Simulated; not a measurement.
Input and command of a plane-wave DFT calculation:

```yaml
crystal:
  lattice:
    - [3.087743873, 0.0, 0.0]
    - [0.0, 3.087743873, 0.0]
    - [0.0, 0.0, 3.087743873]
  atoms:
    - { symbol: Sc, position: [0.5, 0.5, 0.5], spin: -0.4 }
    - { symbol: Co, position: [0.0, 0.0, 0.0], spin: 1.16 }
basis:
  ecutwfc: 500
kpoints:
  mp_grid: { grid: [14, 14, 14] }
hamiltonian:
  xc: r2scan
scf:
  occupations: { method: gaussian, width: 0.1 }
output:
  forces: true
  stress: true
  eigenvalues: true
  populations: true
magnetization:
  spin_polarized: true
relax:
  adjacent_minimum: "off"
  f_tol: 0.008
  max_steps: 50
  cell: { stress_tol: 0.08, p_target: 5.0 }
```

```bash
dft run input.yaml --threads 1 --pin off --max-ram 2560MiB --backend cpu --events-out ev --progress --plain --runs-dir out
```

Processor: Intel(R) Xeon(R) Processor @ 2.70GHz, 1 thread, on a host shared with other jobs.

Question: Estimate time, memory and problem size.

Answer: About 98 s on 1 thread of Intel(R) Xeon(R) Processor @ 2.70GHz (shared host), peak memory 0.55 GiB. It solves 19 bands at 120 k points (the mesh reduced by symmetry) with about 739 plane waves (on the last cell), in 40 SCF iterations over 3 ionic steps.
